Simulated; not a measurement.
Input:

Input:
```yaml
crystal:
  lattice:
    - [3.6151234073, 0.0, 0.0]
    - [-1.8075617036, 3.1307887085, 0.0]
    - [0.0, 0.0, 5.9639525861]
  atoms:
    - { symbol: Be, position: [0.3333333333, 0.6666666667, 0.9993648052] }
    - { symbol: Se, position: [0.6666666667, 0.3333333333, 0.1256351948] }
    - { symbol: Be, position: [0.6666666667, 0.3333333333, 0.4993648052] }
    - { symbol: Se, position: [0.3333333333, 0.6666666667, 0.6256351948] }
kpoints:
  mp_grid: { grid: [9, 9, 5] }
hamiltonian:
  xc: pbesol
  pseudopotentials: { paw: { folder: ./paw }, kind: paw }
scf:
  occupations: { method: fixed }
phonons:
  method: dfpt
  response_accuracy: low
  eigenvectors: true
  rigid_motions: translations
  dielectric: true
```

Output (shortened):

```
Pseudopotential: Be, paw, valence charge 2
Pseudopotential: Se, paw, valence charge 16
Functional definition: PBEsol
Crystal: 4 atoms, lattice volume = 67.501 Å³
Basis set: ecut = 420 eV, 1303 PW (Γ), exchange–correlation on 50×50×80 points (8 copies of the dense FFT grid, shifted against one another)
Bands: 22, of which v1, the nominal top of the filled ones, is band 18 counted from 1 (17 counted from 0)
Symmetry: 12 space group operations
k-points: 115 of 405 (irreducible under 2 space group operations, time reversal used)
SCF iter   1: F=—  HF=-11032.578803 eV  |F-HF|=—  |Δ(HF+E_count)|=         —  Δρ=3.71e-2  dr2=8.54e-1  ethr=3.10e-3  ⟨swp⟩=4.9  Hψ=10130  notcnv=0  defer=143
preconditioner: auto → Resta (q_TF=auto, 2.457 Å⁻¹)
SCF iter   2: F=—  HF=-11032.408781 eV  |F-HF|=—  |Δ(HF+E_count)|=   1.70e-1  Δρ=2.14e-2  dr2=3.17e-1  ethr=2.37e-3  ⟨swp⟩=1.7  Hψ=3568  notcnv=0  defer=139
SCF iter   3: F=—  HF=-11032.319125 eV  |F-HF|=—  |Δ(HF+E_count)|=   8.97e-2  Δρ=2.56e-3  dr2=5.20e-3  ethr=8.81e-4  ⟨swp⟩=2.1  Hψ=3426  notcnv=0  defer=229
SCF iter   4: F=—  HF=-11032.318605 eV  |F-HF|=—  |Δ(HF+E_count)|=   5.21e-4  Δρ=1.54e-3  dr2=1.23e-3  ethr=1.44e-5  ⟨swp⟩=2.0  Hψ=4832  notcnv=0  defer=229
SCF iter   5: F=—  HF=-11032.319672 eV  |F-HF|=—  |Δ(HF+E_count)|=   1.07e-3  Δρ=3.15e-4  dr2=9.41e-5  ethr=3.41e-6  ⟨swp⟩=2.0  Hψ=3448  notcnv=0  defer=228
SCF iter   6: F=—  HF=-11032.319769 eV  |F-HF|=—  |Δ(HF+E_count)|=   9.65e-5  Δρ=5.99e-5  dr2=3.06e-6  ethr=2.61e-7  ⟨swp⟩=2.1  Hψ=3681  notcnv=0  defer=112
SCF iter   7: F=—  HF=-11032.319774 eV  |F-HF|=—  |Δ(HF+E_count)|=   5.44e-6  Δρ=8.74e-6  dr2=5.22e-8  ethr=8.51e-9  ⟨swp⟩=2.5  Hψ=4243  notcnv=0
SCF iter   8: F=—  HF=-11032.319774 eV  |F-HF|=—  |Δ(HF+E_count)|=   6.71e-8  Δρ=1.25e-6  dr2=1.09e-9  ethr=1.45e-10  ⟨swp⟩=2.0  Hψ=3487  notcnv=0
SCF iter   9: F=-11032.319774 eV  HF=-11032.319774 eV  |F-HF|=2.18e-11  |Δ(HF+E_count)|=  9.19e-10  Δρ=1.90e-7  dr2=1.80e-11  ethr=1.00e-12  ⟨swp⟩=8.0  Hψ=14785  notcnv=0
SCF 1 converged in 9 iterations: F = -11032.319774 eV  dr2 = 1.80e-11
NSCF: frozen V_eff on 6 k-points
DFPT response loops at Γ: preconditioner auto → Resta (q_TF=auto, 2.457 Å⁻¹)  ε∞=4.4 (no band partly filled) …
── the response to a field inside a basis, on 10×10×6 k-points: an SCF that follows is theirs, and a resumed run solves both again ──
Crystal: 4 atoms, lattice volume = 67.501 Å³
Bands: 19, of which v1, the nominal top of the filled ones, is band 18 counted from 1 (17 counted from 0)
k-points: 90 of 600 (irreducible under 4 space group operations, time reversal used)
SCF iter   1: F=—  HF=-11032.314273 eV  |F-HF|=—  |Δ(HF+E_count)|=         —  Δρ=9.98e-5  dr2=1.41e-6  ethr=1.00e-1
preconditioner: auto → Resta (q_TF=auto, 2.457 Å⁻¹)
SCF iter   2: F=—  HF=-11032.314275 eV  |F-HF|=—  |Δ(HF+E_count)|=   2.44e-6  Δρ=5.69e-5  dr2=5.84e-7  ethr=3.92e-9
SCF iter   3: F=-11032.314277 eV  HF=-11032.314276 eV  |F-HF|=9.92e-8  |Δ(HF+E_count)|=   1.18e-6  Δρ=1.74e-5  dr2=7.01e-8  ethr=1.62e-9
SCF 1 converged in 3 iterations: F = -11032.314277 eV  dr2 = 7.01e-8
DFPT response loops at Γ: preconditioner auto → Resta (q_TF=auto, 2.457 Å⁻¹)  ε∞=4.3 (no band partly filled) …
WARN: field response: ε∞ stands inside a basis, on 10×10×6 points …
SCF converged after 9 iterations
Free energy (F): -11032.319774 eV
Harris-Foulkes:  -11032.319774 eV  (|F-HF|=2.18e-11)
Internal energy: -11032.319774 eV  (E = F + TS)
E sigma→0 (E₀):  -11032.319774 eV
Fermi energy:    6.795846 eV
--- Per-component energies (eV) ---
  E_band       = -778.911518
  E_kinetic    = 263.652383
  E_local      = -5489.915036  (includes V_loc(G=0)·N_el)
  E_nonlocal   = -698.721110
  E_hartree    = 2874.793474
  E_xc         = -209.865552
  E_vxc        = -222.570576  (∫ρ·V_xc dr)
  E_paw        = -4285.566510  (= ΣΔE_a)
  E_vpaw       = -380.943409  (= ΣTr[D̂ρ^β])
  E_aug_tail   = -0.000695  (compensation charges beyond the density's cutoff)
  E_ewald      = -3488.732695
  E_core_change = 2.035966  (= ΣΔE_core)
  E_smearing   =  0.000000  (= −TS)
  E_closure    = 0.000000  (closes the sum)
  Σ components = -11032.319774   (vs F -11032.319774, Δ=0.00e0)
  [band-id]    e_kinetic+e_local+e_nonlocal+2·e_hartree+e_vxc+e_vpaw+e_augmentation_tail = -778.911496   (vs E_band -778.911518, Δ=2.26e-5)
--- Band table (eV; the first three rows and the last of 115) ---
  k-point 0: bands = ["-40.0518", "-40.0512", "-40.0489", "-40.0489", "-40.0483", "-40.0483", "-40.0430", "-40.0430", "-40.0426", "-40.0426", "-7.1915", "-5.8417", "0.8737", "5.5935", "5.5935", "6.6191", "6.7958", "6.7958", "10.7706", "11.0025", "11.5428", "11.5428"]
  k-point 1: bands = ["-40.0517", "-40.0512", "-40.0489", "-40.0489", "-40.0484", "-40.0484", "-40.0430", "-40.0430", "-40.0427", "-40.0427", "-7.0925", "-6.0156", "1.3034", "5.6877", "5.6877", "5.7016", "6.6530", "6.6530", "10.8380", "11.4639", "11.6881", "11.6881"]
  k-point 2: bands = ["-40.0516", "-40.0514", "-40.0487", "-40.0487", "-40.0486", "-40.0486", "-40.0429", "-40.0429", "-40.0427", "-40.0427", "-6.8120", "-6.4091", "2.4473", "4.0274", "5.9504", "5.9504", "6.3148", "6.3148", "11.0310", "11.3072", "12.0932", "12.0932"]
  k-point 114: bands = ["-40.0510", "-40.0509", "-40.0486", "-40.0486", "-40.0483", "-40.0482", "-40.0428", "-40.0428", "-40.0423", "-40.0422", "-5.8415", "-5.6102", "1.8461", "2.0812", "3.5718", "3.9054", "4.4229", "5.1899", "11.1312", "11.7399", "13.0478", "13.2581"]
--- Phonons (Γ-DFPT): 4 representative perturbations + reference, on 115 of 405 k-points (Σ response iterations 12) ---
  ASR residual: 1.209e-4 → 0.000e0 eV/Å²; symmetrization residual: 2.503e-5 eV/Å²
  ASR residual per site (eV/Å²): 1.06e-4 1.21e-4 1.06e-4 1.21e-4
  Γ frequencies (cm⁻¹): 0.00 0.00 0.00 95.26 95.26 219.85 488.07 488.07 504.80 511.12 511.12 562.79
  ε∞ (high-frequency dielectric tensor):
        6.061672     0.000000     0.000000
        0.000000     6.061672     0.000000
        0.000000     0.000000     6.218546
  ε⁰ (static dielectric tensor: ions relaxed, cell fixed):
        7.520318     0.000000     0.000000
        0.000000     7.520318     0.000000
        0.000000     0.000000     7.949349
  ε⁰ − ε∞ (ionic part):
        1.458646     0.000000     0.000000
        0.000000     1.458646     0.000000
        0.000000     0.000000     1.730803
  softest optical mode at Γ: 95.26 cm⁻¹; the repairs (sum rule, projections) moved no ω² at Γ by more than (3.50 cm⁻¹)²
  Born effective charges Z* (e; rows j = field, columns β = displacement):
    site 0:
         1.45403    0.00000    0.00000
         0.00000    1.45403    0.00000
         0.00000    0.00000    1.56430
    site 1:
        -1.45403    0.00000    0.00000
         0.00000   -1.45403    0.00000
         0.00000    0.00000   -1.56430
    site 2:
         1.45403    0.00000    0.00000
         0.00000    1.45403    0.00000
         0.00000    0.00000    1.56430
    site 3:
        -1.45403    0.00000    0.00000
         0.00000   -1.45403    0.00000
         0.00000    0.00000   -1.56430
  Z* charge neutrality: 1.646e-3 e pre-enforcement
  solved inside a basis spanned on kpoints, on 10×10×6 k-points, its susceptibility summed on 16×16×8: ε∞ is read to err by 1.8e-2, Z* by 1.8e-2 e (field_mesh …
  optical modes at Γ without the LO–TO term, one row a degenerate level:
      ω (cm⁻¹)  modes    IR ((D/Å)²/amu)
         95.26      2             0.0000
        219.85      1             0.0000
        488.07      2             0.0000
        504.80      1            13.9584
        511.12      2            24.1197
        562.79      1             0.0000
  optical modes at Γ + LO–TO along q̂ = [1.0000, 0.0000, 0.0000]:
      ω (cm⁻¹)  modes    IR ((D/Å)²/amu)
         95.26      2             0.0000
        219.85      1             0.0000
        488.07      2             0.0000
        504.80      1            13.9584
        511.12      1            12.0599
        562.79      1             0.0000
        569.30      1            12.0599
  optical modes at Γ + LO–TO along q̂ = [0.0000, 1.0000, 0.0000]:
      ω (cm⁻¹)  modes    IR ((D/Å)²/amu)
         95.26      2             0.0000
        219.85      1             0.0000
        488.07      2             0.0000
        504.80      1            13.9584
        511.12      1            12.0599
        562.79      1             0.0000
        569.30      1            12.0599
  optical modes at Γ + LO–TO along q̂ = [0.0000, 0.0000, 1.0000]:
      ω (cm⁻¹)  modes    IR ((D/Å)²/amu)
         95.26      2             0.0000
        219.85      1             0.0000
        488.07      2             0.0000
        511.12      2            24.1197
        562.79      1             0.0000
        570.74      1            13.9584
```

Cost: very roughly 5 core-minutes on shared cores.

Space group P6_3mc (wurtzite). The start of the workflow was typed in or built on a structure type; neither database checked (COD, Materials Project) lists it. COD files the formula under space group No. 216, so this cell is another polymorph or a model. Whether it is the stable phase at ambient conditions was not checked. Symmetry was held in the PBEsol relaxation; of distortions, only those at the zone centre were tested. Scalar-relativistic: spin–orbit coupling is off unless named, which matters more the heavier the elements.

Potentials: the earlier of the program's two PAW sets. The files were generated under PBE; for other functionals the program regenerates the frozen cores, and for LDA and PBEsol the local potential too.

The program is a plane-wave DFT code.
